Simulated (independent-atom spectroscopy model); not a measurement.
X-ray reflectivity of GaP / InSb / GaN / Si

Calculated: specular X-ray reflectivity by Parratt recursion with Névot-Croce roughness and Henke factors; no beam divergence or background; θ is the grazing angle of incidence, not 2θ. Photon energy 8047.8 eV; layers from the top.

```
layer  density (g/cm³)  thickness (nm)  roughness of its top (nm)
  GaP             3.53            10.2                       0.12
 InSb             5.53            4.47                        0.7
  GaN             5.86            5.65                       0.83
   Si             2.33       substrate                       0.22
```

```
θ (°)  log₁₀ R
  0.1    -0.01
 0.15    -0.02
  0.2    -0.03
 0.25    -0.08
  0.3    -0.30
 0.35    -1.41
  0.4    -1.22
 0.45    -1.38
  0.5    -2.35
 0.55    -2.37
  0.6    -1.97
 0.65    -2.22
  0.7    -3.21
 0.75    -3.04
  0.8    -2.63
 0.85    -2.82
  0.9    -3.57
 0.95    -3.39
    1    -3.04
 1.05    -3.21
  1.1    -4.14
 1.15    -4.03
  1.2    -3.41
 1.25    -3.44
  1.3    -4.03
 1.35    -4.65
  1.4    -3.79
 1.45    -3.69
  1.5    -4.11
 1.55    -6.89
  1.6    -4.24
 1.65    -3.97
  1.7    -4.21
 1.75    -5.24
  1.8    -4.61
 1.85    -4.19
  1.9    -4.31
 1.95    -5.10
    2    -5.23
 2.05    -4.47
  2.1    -4.43
 2.15    -4.91
  2.2    -5.85
 2.25    -4.79
  2.3    -4.59
 2.35    -4.89
  2.4    -6.14
 2.45    -5.18
  2.5    -4.79
 2.55    -4.92
```

The reflectivity stays below one half from 0.3° on. Away from its ends the grid shows 11 minima deeper than 0.02 in log₁₀ R, and log₁₀ R is -4.9 at 2.55°.
